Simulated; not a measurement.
Mg:
```xyz
3
Lattice="5.0684 0.0000 0.0000 -2.5342 4.3893 0.0000 0.0000 0.0000 3.0726" Properties=species:S:1:pos:R:3 pbc="T T T"
Mg     0.0000     0.0000     0.0000
Mg     0.0000     2.9262     1.5363
Mg     2.5342     1.4631     1.5363
```

Relaxed with PBEsol. Special points in fractions of this cell's reciprocal vectors: Γ (0.000, 0.000, 0.000); M (0.500, 0.000, 0.000); K (0.333, 0.333, 0.000); A (0.000, 0.000, 0.500); L (0.500, 0.000, 0.500); H (0.333, 0.333, 0.500).

Q: List the band energies nearest the Fermi level at these points for DFT-PBEsol with PAW potentials.

A: In eV from the Fermi level; about four levels below and three above (degenerate sets whole), none deeper than 8.9 eV; points with the same levels are listed once.

| k | below | above |
|---|---|---|
| Γ | -7.01 | 0.19 0.19 0.24 0.24 |
| M | -5.07 -5.07 -1.57 -0.99 | 5.54 5.65 6.30 |
| K | -4.44 -4.43 -4.43 | 2.93 3.02 3.02 |
| A | -3.23 -2.97 | 3.51 3.51 3.63 3.63 |
| L | -1.55 -1.30 -1.14 -0.93 | 1.81 2.37 2.87 |
| H | -0.71 -0.71 -0.52 -0.52 -0.02 | 5.70 6.42 6.42 |

Space group P6/mmm. A made-up cell: these elements were put on the sites of a structure type; the Crystallography Open Database copy checked does not list it. It is not the phase usual at ambient conditions (space group No. 194). The cell was relaxed with PBEsol under the symmetry of its start. At this level the phase is dynamically unstable (imaginary phonons).

Potentials: the earlier of the program's two PAW sets. The files were generated under PBE; for other functionals the program regenerates the frozen cores, and for LDA and PBEsol the local potential too.
